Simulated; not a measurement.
The relaxed structure here is a generated cell of Pd: the first start was made by placing the elements on the sites of a structure type, and the end was not matched to a known phase here, so it may be hypothetical. Known forms of Pd include space group No. 225.

A relaxed structure of Pd. Space group P6₃/mmc (No. 194), hcp (Mg type). These are r2SCAN (plane waves to 500 eV, PAW, scalar-relativistic) values and carry that method's errors.

```xyz
2
Lattice="2.7417 0.0000 0.0000 -1.3708 2.3744 0.0000 0.0000 0.0000 4.6184" Properties=species:S:1:pos:R:3 pbc="T T T"
Pd     0.0000     1.5829     1.1546
Pd     1.3708     0.7915     3.4638
```

For Pd, the volume per atom is 15.03 Å³, the band gap is zero (metallic) and the density of states at the Fermi level comes out as about 2.4 states/eV/atom (0.05 eV Fermi–Dirac broadening, 19×19×10 k-mesh). The shortest distances is Pd–Pd 2.74 Å and the k-mesh comes out as 19×19×10.

These values come from a calculation without spin polarisation, which cannot show a magnetic moment; they do not establish that Pd is non-magnetic at this level.

The run could not lose the symmetry of its start; a randomly shaken copy of 4 atoms returns to this structure.

All atoms sit on sites fixed by symmetry, so only the cell could relax.
